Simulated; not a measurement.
TaAgO3:
```xyz
10
Lattice="2.7385 1.5811 4.6012 -2.7385 1.5811 4.6012 0.0000 -3.1621 4.6012" Properties=species:S:1:pos:R:3 pbc="T T T"
Ta     0.0000     0.0000     0.0000
Ta     0.0000     0.0000     6.9019
Ag     0.0000     0.0000    10.3528
Ag     0.0000     0.0000     3.4509
O      0.3717     1.5811     8.0522
O     -0.3717    -1.5811     5.7515
O     -1.5551    -0.4687     8.0522
O      1.5551     0.4687     5.7515
O      1.1834    -1.1124     8.0522
O     -1.1834     1.1124     5.7515
```

Cartesian axes are those of the cell as given.

Task: Give the high-frequency dielectric tensor and the Born effective charge tensors of the independent atoms from DFPT, PBEsol in a plane-wave PAW code.

Result: 
ε∞:
```
6.92  0.00  0.00
0.00  6.92  0.00
0.00  0.00  6.93
```
Z* of atom 1 (Ta), rows: field, columns: displacement, in e:
```
 8.69   0.76   0.00
-0.76   8.69   0.00
 0.00   0.00   8.95
```
Z* of atom 3 (Ag), rows: field, columns: displacement, in e:
```
1.41  0.00  0.00
0.00  1.41  0.00
0.00  0.00  1.36
```
Z* of atom 5 (O), rows: field, columns: displacement, in e:
```
-1.95   0.00   0.00
 0.00  -4.78  -2.21
 0.00  -2.29  -3.44
```

Space group R-3c. The workflow started from a Materials Project entry (that database holds measured and hypothetical structures alike); the Crystallography Open Database copy checked does not list it. COD files the formula under space group No. 161, so this cell is another polymorph or a model. Whether it is the stable phase at ambient conditions was not checked. The PBEsol relaxation kept the symmetry of its start; phonons on a q-mesh show no instability. The run is not spin-polarised. Scalar-relativistic: spin–orbit coupling is off unless named, which matters more the heavier the elements.

Potentials: the later of the program's two PAW sets.
